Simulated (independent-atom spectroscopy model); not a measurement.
X-ray reflectivity of CoSi₂ / TiSi₂ / MgO

Model calculation of the specular X-ray reflectivity by Parratt recursion with Névot-Croce roughness and Henke factors; no beam divergence or background; θ is the grazing angle of incidence, not 2θ. Photon energy 8047.8 eV; layers from the top.

```tsv
layer	density (g/cm³)	thickness (nm)	roughness of its top (nm)
CoSi₂	4.75	12.9	0.73
TiSi₂	3.79	16	0.3
MgO	3.58	substrate	0.67
```

(θ (°), log₁₀ R): (0.080, -0.02), (0.110, -0.03), (0.140, -0.04), (0.170, -0.05), (0.200, -0.06), (0.230, -0.08), (0.260, -0.12), (0.290, -0.30), (0.320, -0.57), (0.350, -0.84), (0.380, -1.12), (0.410, -1.47), (0.440, -1.82), (0.470, -1.98), (0.500, -2.04), (0.530, -2.11), (0.560, -2.18), (0.590, -2.23), (0.620, -2.32), (0.650, -2.48), (0.680, -2.71), (0.710, -2.93), (0.740, -3.07), (0.770, -3.15), (0.800, -3.21), (0.830, -3.22), (0.860, -3.19), (0.890, -3.19), (0.920, -3.25), (0.950, -3.39), (0.980, -3.57), (1.010, -3.75), (1.040, -3.92), (1.070, -4.08), (1.100, -4.20), (1.130, -4.18), (1.160, -4.08), (1.190, -4.01), (1.220, -4.03), (1.250, -4.12)

The reflectivity stays below one half from 0.32° on. Away from its ends the grid shows 2 minima deeper than 0.02 in log₁₀ R, and log₁₀ R is -4.1 at 1.25°.
